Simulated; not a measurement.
Relaxed candidate structures of GeS:

A. Pmn2₁ (No. 31), oP4; a = 3.733 Å, b = 5.671 Å, c = 4.195 Å, α = β = γ = 90.00°; Ge 2a (0.000, 0.725, 0.122); S 2a (0.000, 0.293, 0.018)

B. Pnma (No. 62), oP8; a = 10.663 Å, b = 3.681 Å, c = 4.356 Å, α = β = γ = 90.00°; Ge 4c (0.125, 0.250, 0.365); S 4c (0.349, 0.250, 0.495)

C. Pnnm (No. 58), oP8; a = 4.2359 Å, b = 10.9902 Å, c = 3.7312 Å, α = β = γ = 90.00°; Ge 4g (0.234, 0.368, 0.000); S 4g (0.343, 0.152, 0.000)

Task: Order them by energy per atom (lowest first) at the level PBE-D3(BJ) (plane waves to 420 eV, PAW, scalar-relativistic).

Result: B (reference, the lowest of the structures calculated here), C (+28 meV/atom), A (+39 meV/atom)

Task: Give each candidate's band gap.

Result: No candidate is metallic. A: 1.04 eV (no spin-orbit coupling); B: 1.23 eV (no spin-orbit coupling); C: 0.62 eV (no spin-orbit coupling).

Each run could gain symmetry but not lose that of its start, so entries can be saddle points. B has the layered Pnma structure known for GeS; A and C are hypothetical restackings of its layers, relaxed in the same way. Static energies at zero pressure. Each cell has its own k-point mesh; energy differences are given only to the digits this allows. No spin polarisation in the result.
